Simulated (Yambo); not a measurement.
# Optical response of SiO$_{2}$

```
CELL_PARAMETERS angstrom
      2.52239    -4.33352     0.00000
      2.52239     4.33352     0.00000
     -0.23902     0.00000     8.31662
ATOMIC_POSITIONS crystal
  O  0.44556 0.78956 0.02452
  O  0.78956 0.44556 0.52452
  O  0.58511 0.68571 0.31444
  O  0.68571 0.58511 0.81444
  O  0.44001 0.11363 0.27499
  O  0.11363 0.44001 0.77499
  O  0.54025 0.01095 0.73455
  O  0.01095 0.54025 0.23455
  Si 0.77937 0.36993 0.71172
  Si 0.36993 0.77937 0.21172
  Si 0.44621 0.70809 0.83748
  Si 0.70809 0.44621 0.33748
```

Yambo, RPA with local fields on PBEsol bands; 4×4×2 mesh, 138 bands, 3 Ry local-field block, 0.2 eV broadening; field along x.

```
E (eV)  Im ε  Re ε  Im ε, independent particles
------  ----  ----  ---------------------------
0.0     0.00  2.14                         0.00
0.6     0.00  2.14                         0.00
1.2     0.00  2.15                         0.00
1.9     0.01  2.16                         0.01
2.5     0.01  2.18                         0.01
3.1     0.01  2.21                         0.01
3.8     0.01  2.25                         0.02
4.4     0.02  2.30                         0.02
5.0     0.02  2.37                         0.03
5.6     0.03  2.46                         0.04
6.2     0.05  2.59                         0.06
6.9     0.12  2.78                         0.13
7.5     0.31  3.00                         0.33
8.1     0.53  3.34                         0.59
8.8     1.16  3.62                         1.29
9.4     1.77  3.01                         2.01
10.0    2.16  2.54                         2.46
10.6    2.18  1.87                         2.49
11.2    1.77  1.69                         2.26
11.9    1.90  1.46                         2.35
12.5    1.52  1.34                         1.77
13.1    1.45  1.44                         1.63
13.8    1.47  1.34                         1.64
14.4    1.56  1.34                         1.95
15.0    1.55  1.20                         1.92
15.6    1.46  0.94                         1.83
16.2    1.41  0.96                         1.79
16.9    1.57  0.83                         1.91
17.5    1.34  0.60                         1.59
18.1    1.14  0.64                         1.62
18.8    1.06  0.54                         1.37
19.4    0.98  0.51                         1.16
20.0    0.84  0.52                         0.97
```

Structure narrower than a few tenths of an eV can come from the finite k mesh. Convergence of the RPA response with its 4×4×2 mesh was not tested. No excitonic effects at this level.

Geometry of the Materials Project entry, not relaxed at this level.

This is not the ordinary phase of the substance.
